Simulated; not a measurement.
Input:

CeS:
```xyz
2
Lattice="0.0000 2.8425 2.8425 2.8425 0.0000 2.8425 2.8425 2.8425 0.0000" Properties=species:S:1:pos:R:3 pbc="T T T"
Ce     0.0000     0.0000     0.0000
S      2.8425     2.8425     2.8425
```

This is the r²SCAN-relaxed structure.

Q: All from DFT-r²SCAN with PAW potentials, unless another level is named. Estimate the highest zone-centre frequency.

A: 278 cm^-1.

Q: What about the Poisson's ratio of a polycrystal (Hill average)?

A: 0.26.

Space group Fm-3m (rock salt). The first step of the workflow began from a Materials Project structure, measured or hypothetical; the Crystallography Open Database files this formula in space group No. 225, but the cells were not matched. Whether it is the stable phase at ambient conditions was not checked. Symmetry was held in the r²SCAN relaxation; of distortions, only those at the zone centre were tested. The run is not spin-polarised, whereas real CeS carries local 4f moments and orders antiferromagnetically at low temperature, so these values belong to a non-magnetic model state. The Poisson's ratio rests on shear constants, which in metals depend on the k-mesh (22×22×22 here) and smearing. The 4f shell is in the valence. No Hubbard U is applied. As this level gives no gap, phonon frequencies hold no LO–TO term and depend on the k-mesh and smearing (Fermi–Dirac, 0.1 eV here). Scalar-relativistic: spin–orbit coupling is off unless named, which matters more the heavier the elements.

Potentials: the later of the program's two PAW sets.
